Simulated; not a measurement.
A starting guess for PbS:

```yaml
crystal:
  lattice:
    - [0.00000, 2.96575, 2.96575]
    - [2.96575, 0.00000, 2.96575]
    - [2.96575, 2.96575, 0.00000]
  atoms:
    - { symbol: Pb, position: [0.00000, 0.00000, 0.00000] }
    - { symbol: S, position: [0.50000, 0.50000, 0.50000] }
```

**Question.** What pressure does PBEsol in a plane-wave PAW code find here?

**Answer.** -0.9 GPa.

**Question.** Cell and atoms are relaxed under the start's symmetry. What changes?

**Answer.** The volume shrinks by 1.5 % and the energy changes by -1 meV/atom; space group Fm-3m. Structure at the end of this first relaxation, on a coarse k-mesh:
```yaml
crystal:
  lattice:
    - [0.00000, 2.95044, 2.95044]
    - [2.95044, 0.00000, 2.95044]
    - [2.95044, 2.95044, 0.00000]
  atoms:
    - { symbol: Pb, position: [0.00000, 0.00000, 0.00000] }
    - { symbol: S, position: [0.50000, 0.50000, 0.50000] }
```

The PBEsol relaxation kept the symmetry of its start. Scalar-relativistic: spin–orbit coupling is off unless named, which matters more the heavier the elements.

Potentials: the earlier of the program's two PAW sets. The files were generated under PBE; for other functionals the program regenerates the frozen cores, and for LDA and PBEsol the local potential too.
